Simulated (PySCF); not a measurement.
**C2H6Ga+ (SMILES [CH3][Ga+][CH3]): properties at several levels of theory**

**Molecular properties.** Highest occupied level: -13.11 eV (PBE/def2-TZVPD, PySCF) [1]. Highest occupied level: -14.27 eV (PBE0/def2-TZVPD, PySCF) [1]. Highest occupied level: -13.37 eV (r2SCAN/def2-TZVPD, PySCF) [2]. Mean static polarisability: 47.4 bohr³ (PBE/def2-TZVPD, PySCF) [1]. Mean static polarisability: 45.8 bohr³ (PBE0/def2-TZVPD, PySCF) [1]. Mean static polarisability: 46.5 bohr³ (r2SCAN/def2-TZVPD, PySCF) [2]. Orbital gap: 5.67 eV (PBE/def2-TZVPD, PySCF) [1]. Orbital gap: 7.69 eV (PBE0/def2-TZVPD, PySCF) [1]. Orbital gap: 6.20 eV (r2SCAN/def2-TZVPD, PySCF) [2].

[1] gas phase, geometry r2SCAN-D4/def2-SVP (held symmetric, D3; not a minimum at that level). [2] gas phase, geometry ωB97X-D3(BJ)/def2-SVP.

Read each number with its level of theory.
